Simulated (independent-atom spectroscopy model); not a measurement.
**X-ray reflectivity of PbS / InP**

Model calculation of the specular X-ray reflectivity by Parratt recursion with Névot-Croce roughness and Henke factors; no beam divergence or background; θ is the grazing angle of incidence, not 2θ. Photon energy 8047.8 eV; layers from the top.

```tsv
layer	density (g/cm³)	thickness (nm)	roughness of its top (nm)
PbS	6.77	4.19	0.18
InP	4.81	substrate	0.56
```

```tsv
θ (°)	log₁₀ R
0.1	-0.03
0.15	-0.05
0.2	-0.07
0.25	-0.11
0.3	-0.32
0.35	-0.82
0.4	-1.12
0.45	-1.35
0.5	-1.55
0.55	-1.73
0.6	-1.90
0.65	-2.07
0.7	-2.24
0.75	-2.40
0.8	-2.57
0.85	-2.73
0.9	-2.89
0.95	-3.04
1	-3.18
1.05	-3.30
1.1	-3.40
1.15	-3.47
1.2	-3.53
1.25	-3.57
1.3	-3.61
1.35	-3.65
1.4	-3.68
1.45	-3.73
1.5	-3.77
1.55	-3.82
1.6	-3.88
1.65	-3.94
1.7	-4.01
1.75	-4.08
1.8	-4.15
1.85	-4.23
1.9	-4.30
1.95	-4.37
2	-4.44
2.05	-4.50
2.1	-4.55
2.15	-4.60
2.2	-4.64
2.25	-4.67
2.3	-4.71
2.35	-4.74
2.4	-4.77
2.45	-4.80
2.5	-4.84
2.55	-4.88
```

The reflectivity stays below one half from 0.3° on. Away from its ends the grid shows no minima deeper than 0.02 in log₁₀ R, and log₁₀ R is -4.9 at 2.55°.
